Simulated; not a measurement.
The start is a randomly generated symmetric cell of SnS (space group No. 69). The cell and all atomic positions are relaxed at zero pressure with PBEsol (plane waves to 420 eV, PAW, scalar-relativistic). First-step values are on the input's coarse k-mesh.

Input (later rounds restart from its end on a renewed k-mesh):
Input:
```yaml
crystal:
  lattice:
    - [0, 2.9487858, 4.5944991]
    - [2.0434205, 0, 4.5944991]
    - [2.0434205, 2.9487858, 0]
  atoms:
    - { symbol: S, position: [0, 0, 0] }
    - { symbol: Sn, position: [0.5, 0.5, 0.5] }
basis: { ecutwfc: 420, ecutrho_ratio: 4, xc_grid: 2, fft_grid_basis: typed }
kpoints: { mp_grid: { grid: [7, 7, 7] } }
hamiltonian:
  xc: pbesol
  dispersion: none
  pseudopotentials: { kind: paw }
scf: { occupations: { method: fermi_dirac, width: 0.05 } }
relax: { f_tol: 0.01, max_steps: 100, cell: { stress_tol: 0.02 } }
output: { forces: true, stress: true }
```

- Outcome: The space group goes from Fmmm (No. 69) to Fm-3m (No. 225); the end is rock salt type, with 2 atoms in the primitive cell
- Energy released: 2.48 eV/atom
- Volume change: -14.4 %, from 27.68 to 23.69 Å³/atom
- Optimiser moves: 20

Final values are on a 10×10×10 k-mesh of the relaxed cell. No spin polarisation in the result.

The run could not lose the symmetry of its start.

All atoms sit on sites fixed by symmetry, so only the cell could relax.

The first start was generated by a random draw of sites in a space group. A measured structure of SnS has the same space group, Fm-3m (No. 225); the sites were not compared with it. Another known form has space group No. 62.
